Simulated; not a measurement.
**Zr: computed property card**

Zr:
```xyz
3
Lattice="4.9714 0.0000 0.0000 -2.4857 4.3054 0.0000 0.0000 0.0000 3.1121" Properties=species:S:1:pos:R:3 pbc="T T T"
Zr     0.0000     0.0000     0.0000
Zr     2.4857     1.4351     1.5561
Zr     0.0000     2.8703     1.5561
```

Space group P6/mmm (No. 191); conventional cell a = 4.971 Å, b = 4.971 Å, c = 3.112 Å, α = 90.00°, β = 90.00°, γ = 120.00°.

Method: PBEsol (plane waves, PAW). The cell and atoms are relaxed at this level. Other levels are named where they apply.

Cell and energy:

* **Volume per atom**: 22.20 Å³
* **Density**: 6.82 g/cm³

Electronic structure:

Electronic character: metallic (no gap)
Density of states at the Fermi level: 0.89 states/eV per atom (mean over ±0.08 eV)
Gap with spin–orbit coupling: none (metallic)

Mechanics:

Bulk modulus (Birch–Murnaghan fit): 102 GPa
Pressure derivative B′: 3.5
Elastic constants (relaxed ions, GPa): C11 = 173, C12 = 81.1, C13 = 51.1, C33 = 205, C44 = 31.9
Mechanical stability: stable (all eigenvalues of C positive)
Hill bulk and shear moduli: 102 and 44.1 GPa
Young's modulus: 116 GPa
Poisson's ratio: 0.31
Debye temperature from the elastic constants: 301 K

Phonons:

- Highest zone-centre frequency: 147 cm⁻¹
- Zone-centre stability: no imaginary mode at Γ

This is a known high-pressure phase of the composition, computed here at zero pressure and temperature. Symmetry was held in the PBEsol relaxation. No spin polarisation was allowed. As this level gives no gap, shear constants depend on the k-mesh and smearing (Fermi–Dirac, 0.1 eV here). As this level gives no gap, phonon frequencies hold no LO–TO term and depend on the k-mesh and smearing (Fermi–Dirac, 0.1 eV here). Axis ratios of metals converge slowly with the k-mesh, so a and c are less sure than the volume. Spin–orbit coupling is left out wherever it is not named.

Potentials: the earlier of the program's two PAW sets. The files were generated under PBE; for other functionals the program regenerates the frozen cores, and for LDA and PBEsol the local potential too.
